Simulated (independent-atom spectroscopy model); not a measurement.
**KMgNiIO₆: electron backscattering and penetration**

Material: KMgNiIO₆, density 3.702 g/cm³ (from a DFT-relaxed cell). Simulated by single-scattering Monte Carlo in a thick homogeneous target (6000 tracks per energy, so values carry statistical noise): Dirac partial-wave elastic cross sections of free atoms and continuous slowing down by the Joy-Luo formula, without straggling or secondary electrons. Tracks are followed down to 3 % of the beam energy or 100 eV, whichever is larger.

Beam tilt 70° from the normal.

| beam (keV) | backscatter coefficient | mean exit energy / beam energy | depth holding 99 % of tracks (nm) | median deposition depth (nm) | radius holding 90 % of exits (nm) |
| --- | --- | --- | --- | --- | --- |
| 3 | 0.52 | 0.76 | 95 | 20 | 65 |
| 10 | 0.56 | 0.78 | 660 | 160 | 430 |
| 20 | 0.56 | 0.81 | 2100 | 530 | 1300 |

Run: 0.73 s of CPU time on 1 thread of Intel(R) Xeon(R) Processor @ 2.60GHz (shared host), peak memory 0.87 GiB.
